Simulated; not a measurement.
KI (rock salt, space group No. 225) at seven volumes, the unnamed program at the PBEsol level (PAW), scaled uniformly. One row is withheld.

```json
[
 {"V (Å³/atom)": "39.134", "P (GPa)": "?", "gap on the k-mesh (eV)": "?"},
 {"V (Å³/atom)": "40.424", "P (GPa)": "0.88", "gap on the k-mesh (eV)": "4.01"},
 {"V (Å³/atom)": "41.714", "P (GPa)": "0.40", "gap on the k-mesh (eV)": "3.94"},
 {"V (Å³/atom)": "43.004", "P (GPa)": "0.00", "gap on the k-mesh (eV)": "3.87"},
 {"V (Å³/atom)": "44.294", "P (GPa)": "-0.33", "gap on the k-mesh (eV)": "3.81"},
 {"V (Å³/atom)": "45.584", "P (GPa)": "-0.61", "gap on the k-mesh (eV)": "3.75"},
 {"V (Å³/atom)": "46.874", "P (GPa)": "-0.85", "gap on the k-mesh (eV)": "3.70"}
]
```

Q: Fit the shown pressures and predict the withheld one.

A: P = (3/2)B₀(x^(7/2) − x^(5/2))[1 + (3/4)(B′ − 4)(x − 1)] with x = (V₀/V)^(2/3). Least squares on the six rows gives V₀ = 43.012 Å³/atom, B₀ = 12.2 GPa, B′ = 4.89. At V = 39.134, x = 1.0650 and P = 1.45 GPa. The run itself gave 1.45 GPa.

Q: Do the same for the gap.

A: A parabola in y = ln(V/V₀) gives E_g = 3.87 + (-2.1)y + (2)y² eV; at y = -0.0945 that is 4.09 eV. The run gave 4.10 eV.

Space group Fm-3m (rock salt). The cell was relaxed with PBEsol under the symmetry of its start. Spin–orbit coupling is left out wherever it is not named.

Potentials: the later of the program's two PAW sets.
